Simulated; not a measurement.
HfS2 (CdI2 type)

```
CELL_PARAMETERS angstrom
      3.54747     0.00000     0.00000
     -1.77374     3.07220     0.00000
      0.00000     0.00000     5.57681
ATOMIC_POSITIONS crystal
  Hf 0.00000 0.00000 0.00000
  S  0.33333 0.66667 0.26190
  S  0.66667 0.33333 0.73810
```

Scan: atom 3 (S, nearest neighbour Hf at 2.516 Å; its periodic images, 3.5 Å or more away, move with it) is displaced along Cartesian z, direction (0.000, 0.000, 1.000) in Cartesian axes, by s. The other atoms stay.

The numbers are results of PBEsol-D3(BJ) (plane waves to 420 eV, PAW, scalar-relativistic), not measurements. k mesh 9×9×5 (Γ-centred), Fermi-Dirac smearing 0.05 eV. The energy includes the smearing's −TS. HfS2 is run without spin polarisation. HfS2 was relaxed with its symmetry unable to fall. Spin-orbit coupling is left out, though Hf is heavy. ΔE is measured from the undisplaced structure.

| s (Å) | ΔE (meV/cell) |
|---|---|
| -0.250 | 325 |
| -0.200 | 211 |
| -0.150 | withheld |
| -0.100 | 54 |
| -0.050 | 14 |
| 0.000 | 0 |
| 0.050 | 14 |
| 0.100 | 56 |
| 0.150 | 128 |
| 0.200 | 228 |
| 0.250 | 359 |

Question: Fit a polynomial form (powers 2, 3, 4) to the given rows and predict ΔE at s = -0.150.

Answer: Least squares on the 10 given rows: ΔE = (5526)·s² + (1085)·s³ + (-880.2)·s⁴, in meV/cell with s in Å; root-mean-square residual 0.2 meV/cell. At -0.150 the fit gives 120 meV/cell; the calculation gives 120 meV/cell, the same to the digits shown. The quadratic term alone would give 124 meV/cell.

(A displaced cell: forces are minus the slopes of the energy, force constants its curvatures, and phonons follow from these.)
